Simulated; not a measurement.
**Clamped-ion strain scan in H3ClO**

Method: DFT LDA, scalar-relativistic, plane waves, PAW. Cutoff 420 eV, Γ-centred 6×6×6 k-points, Gaussian smearing of 0.05 eV. No spin polarisation. Energies are free energies at this smearing, counted from the undisturbed cell; pressure is positive in compression.

Reference structure (as given, not relaxed at this level; it stands at -1.4 GPa, and it needn't be the usual structure):

```yaml
crystal:
  lattice:
    - [2.39093, 1.38041, 3.48319]
    - [-2.39093, 1.38041, 3.48319]
    - [0.00000, -2.76081, 3.48319]
  atoms:
    - { symbol: H, position: [0.64837, 0.29677, 0.29677] }
    - { symbol: H, position: [0.29677, 0.64837, 0.29677] }
    - { symbol: H, position: [0.29677, 0.29677, 0.64837] }
    - { symbol: Cl, position: [0.01532, 0.01532, 0.01532] }
    - { symbol: O, position: [0.44679, 0.44679, 0.44679] }
```

The cell holds layers and no dispersion correction was added, so their binding is poorly described.

The cell is strained by ε times the Voigt pattern (1, 0, 0, 0, 0, 0) (xx, yy, zz, yz, xz, xy; engineering shear) with fractional coordinates fixed.

Task: Over the sampled range (-0.1500 to 0.1500), is the undisturbed cell the lowest point?

Result: Yes, every other sampled point lies higher.

Task: Which end lies higher in energy, -0.1500 or +0.1500?

Result: -0.1500: 141.3 against 125.2.

Task: Does the gap on the k-mesh survive along the scan?

Result: It is 5.13 eV at the start and stays between 4.30 and 5.65 eV.

The scan:

| ε | ΔE (meV/atom) |
| --- | --- |
| -0.1500 | 141.3 |
| -0.1125 | 71.3 |
| -0.0750 | 26.5 |
| -0.0375 | 3.7 |
| 0.0000 | 0.0 |
| 0.0375 | 12.6 |
| 0.0750 | 39.1 |
| 0.1125 | 77.3 |
| 0.1312 | 100.1 |
| 0.1500 | 125.2 |

Run times: 10 of the runs behind this (LDA single point; inputs of 5 atoms) took 1.4 to 3.5 s of wall time each (median 2.6 s), on one thread (processor not recorded). The program was a development build.
